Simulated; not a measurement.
# Tetragonal deformation path in KNaICl

The calculation used DFT PBEsol, scalar-relativistic, plane waves, PAW. The runs took a 420 eV cutoff, a Γ-centred 6×6×4 mesh and Gaussian smearing (0.05 eV). Spin–orbit coupling is left out, which matters for the heavy elements here. No spin polarisation. Energies are free energies at this smearing, counted from the undisturbed cell; pressure is positive in compression.

Zero of the scan (relaxed at this level; it needn't be the usual structure):

```
CELL_PARAMETERS angstrom
4.42597 0.00000 0.00000
0.00000 4.42597 0.00000
0.00000 0.00000 6.68441
ATOMIC_POSITIONS crystal
K 0.50000 0.50000 0.50000
Na 0.00000 0.00000 0.00000
I 0.50000 0.50000 0.00000
Cl 0.00000 0.00000 0.50000
```

At fixed volume and fractional coordinates, lengths along (0.000, 0.000, 1.000) are scaled against those across it; ρ is that ratio over its starting value.

```
    ρ  ΔE (meV/atom) pressure (GPa) gap on the mesh (eV)
0.800          141.9             2.1                  3.54
0.850           67.6             0.9                  3.77
0.920           15.6             0.1                  3.95
0.960            3.5             0.0                  4.02
1.000            0.0             0.0                  4.03
1.050            4.9             0.3                  4.03
1.100           17.9             0.7                  4.03
1.200           62.8             2.0                  4.00
1.300          129.1             3.6                  3.95
```

Cost: 9 runs of about 0.9 core-minutes in all, on Arm Neoverse V1 (shared hosts).